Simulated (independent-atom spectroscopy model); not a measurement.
Peak areas are calculated for a homogeneous solid (computed cross sections, dipole angular factors, TPP-2M paths, tabulated binding energies of the elements, no chemical shifts). The TPP-2M gap parameter is set to 0, which shortens the paths if the solid is an insulator. Listed are full shells bound by more than 14 eV, with kinetic energy above 150 eV and area above 1 % of the strongest (a doublet is listed only if both partners pass the cuts on binding and kinetic energy, and then whole if its stronger partner passes 1 %); Auger lines and the 2s levels of N, O and F are left out, and shallow levels are bands in real solids. Conditions: photon energy 1486.7 eV, 54.7° between source and analyser; density 5.48 g/cm³.

Problem. Which composition gives this spectrum?

| binding energy (eV) | relative intensity |
| --- | --- |
| 14.8 | 2.8 |
| 17.0 | 1.4 |
| 30.3 | 1.4 |
| 32.1 | 12.6 |
| 33.3 | 8.8 |
| 88.6 | 6.2 |
| 89.9 | 22.8 |
| 91.4 | 3.2 |
| 92.6 | 15.8 |
| 95.6 | 18.9 |
| 139.8 | 3.4 |
| 153.2 | 5.4 |
| 178.6 | 17.1 |
| 192.0 | 8.3 |
| 253.5 | 6.8 |
| 528.2 | 79.6 |
| 537.5 | 54.7 |
| 766.4 | 39.6 |
| 780.5 | 100.0 |
| 795.7 | 68.0 |
| 812.7 | 18.3 |
| 940.0 | 11.2 |
| 1021.8 | 27.6 |
| 1044.9 | 13.7 |
| 1063.0 | 32.7 |
| 1137.0 | 13.2 |
| 1196.2 | 6.3 |
| 1293.0 | 6.6 |

In this model the signal per atom, relative to the largest, is 1.00 for the peak at 780.5, 0.796 for the peak at 528.2, 0.552 for the peak at 1021.8.

A. BaZn₂Sb₂
B. Ba₂ZnSb₂
C. Ba₂Zn₂Sb
D. BaZnSb₂

Solution. B. Assignments: 14.8 Ba 5p3/2, 17.0 Ba 5p1/2, 30.3 Ba 5s, 32.1 Sb 4d5/2, 33.3 Sb 4d3/2, 88.6 Zn 3p3/2, 89.9 Ba 4d5/2, 91.4 Zn 3p1/2, 92.6 Ba 4d3/2, 95.6 Sb 4p, 139.8 Zn 3s, 153.2 Sb 4s, 178.6 Ba 4p3/2, 192.0 Ba 4p1/2, 253.5 Ba 4s, 528.2 Sb 3d5/2, 537.5 Sb 3d3/2, 766.4 Sb 3p3/2, 780.5 Ba 3d5/2, 795.7 Ba 3d3/2, 812.7 Sb 3p1/2, 940.0 Sb 3s, 1021.8 Zn 2p3/2, 1044.9 Zn 2p1/2, 1063.0 Ba 3p3/2, 1137.0 Ba 3p1/2, 1196.2 Zn 2s, 1293.0 Ba 3s. Intensity over signal per atom gives Ba 100.0/1.00 ≈ 100, Sb 79.6/0.796 ≈ 100, Zn 27.6/0.552 ≈ 50, in the ratio 2 : 2 : 1.
